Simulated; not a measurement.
**CrB-type GdNi**

Computed with an electronic-structure code (plane waves, PAW, 420 eV cutoff): PBE+U (U_eff = 6 eV on Gd 4f), scalar-relativistic, collinear spin, 6×3×5 k-mesh, Gaussian smearing of 0.05 eV; PAW files: the program's generated set soft_2.

```
CELL_PARAMETERS angstrom
1.89805 -5.19761 0.00000
3.79610 10.39522 0.00000
0.00000 0.00000 4.22105
ATOMIC_POSITIONS crystal
Gd 0.86067 0.06967 0.25000
Gd 0.13933 0.43033 0.75000
Ni 0.57040 0.21480 0.25000
Ni 0.42960 0.28520 0.75000
Gd 0.86067 0.56967 0.25000
Gd 0.13933 0.93033 0.75000
Ni 0.57040 0.71480 0.25000
Ni 0.42960 0.78520 0.75000
```

The start was a prototype's sites filled with these elements; the Crystallography Open Database holds the compound in this structure.

Starting moments (μB, in the order of the atoms): 7.84, 7.84, -0.15, -0.15, 7.84, 7.84, -0.15, -0.15.

The run ends ferromagnetic, with site spin moments Gd 7.15; Ni -0.08 μB.

The cell above (space group Cmcm at a tolerance of 0.05 Å) comes from a relaxation within its symmetry on a finer mesh. All atoms were then moved at random (spread 0.10 Å) and the cell was relaxed without symmetry.

A non-hydrostatic stress of up to 0.5 GPa remains in this cell.

Question: What does it relax into?

Answer: It returns: the energy ends 1.3 meV/atom under the undisturbed cell and space group Cmcm is found again (tolerance 0.05 Å). The test covers only distortions that fit this cell.

For elements this heavy, spin–orbit coupling would shift levels and gaps; it isn't included here. The run wasn't fully tested for a lower electronic state. Site moments are of spin, integrated over atomic spheres. The k-mesh is coarse, so small energy differences aren't converged.

Wall time of the runs with 8 atoms in the input, where recorded: PBE+U single point, 3 min; PBE+U cell relaxation, 18 min. They ran on 2 threads of Arm Neoverse V1. Launch command: `dft run input.yaml --threads 2 --pin off --max-ram 2662MiB --backend cpu --events-out ev --progress --plain --runs-dir out`. Each time covers all that its run computed. The hosts were shared with other jobs. The program was a development build.
